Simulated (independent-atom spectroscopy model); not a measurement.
Simulated: angle-resolved photoelectron peak ratio of a uniform film on a substrate, with effective attenuation lengths from TPP-2M inelastic mean free paths (nominal band gaps) corrected for elastic scattering by the single-scattering albedo, Dirac-Hartree-Slater cross sections, magic-angle geometry in the dipole approximation. Angles are from the surface normal. Film HfN (13.55 g/cm³) on SiC (3.21 g/cm³), photon energy 1486.7 eV, peaks Hf 4d5/2 (film) and C 1s (substrate).

Attenuation lengths: 1.46 nm for the film peak in the film, 1.39 nm for the substrate peak in the film and 2.32 nm in the substrate.

**Question.** The model is R = R∞·[1 − exp(−d/(L_f cos θ))]/exp(−d/(L_s cos θ)), with L_f and L_s the lengths of the film and substrate peaks in the film, and R∞ = 4.935 the ratio of the two bulk signals. How thick is the film?

```csv
emission angle (°),film/substrate ratio
0,2.72
10,2.77
20,2.94
30,3.27
40,3.84
45,4.28
50,4.88
55,5.75
```

**Answer.** d = 0.63 nm. At normal emission 1 − exp(−d/L_f) = 0.351 and exp(−d/L_s) = 0.636, which gives R ≈ 2.72.
